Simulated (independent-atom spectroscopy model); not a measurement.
# Cd₃Hg: ion backscattering

Material: Cd₃Hg, density 10.077 g/cm³ (from a DFT-relaxed cell). Simulated ion backscattering from a thin film (Rutherford cross sections with L'Ecuyer screening, mean atomic weights, no energy loss or resonances); ideal resolution, and atoms about as light as the ion give no peak.

Input settings:

```yaml
task: "rbs"
elements: ["Cd", "Hg"]
counts: [3, 1]
density: 10.077   # g/cm^3
ion: "He"
ion_energy: 1.0   # MeV
scattering_angle: 165   # deg
```

Conditions: 1 MeV ⁴He ions, scattering angle 165°.

```tsv
energy (keV)	assignment	relative intensity	kinematic factor	cross section (b/sr)
869	Cd	100.0	0.8693	12.1
925	Hg	91.2	0.9245	33.1
```

Q: How do the shares of the listed intensity compare with the atomic fractions?

A: Cd: 52.3 % of the intensity, 75.0 % of the atoms; Hg: 47.7 % of the intensity, 25.0 % of the atoms. The Rutherford cross section grows roughly as Z².
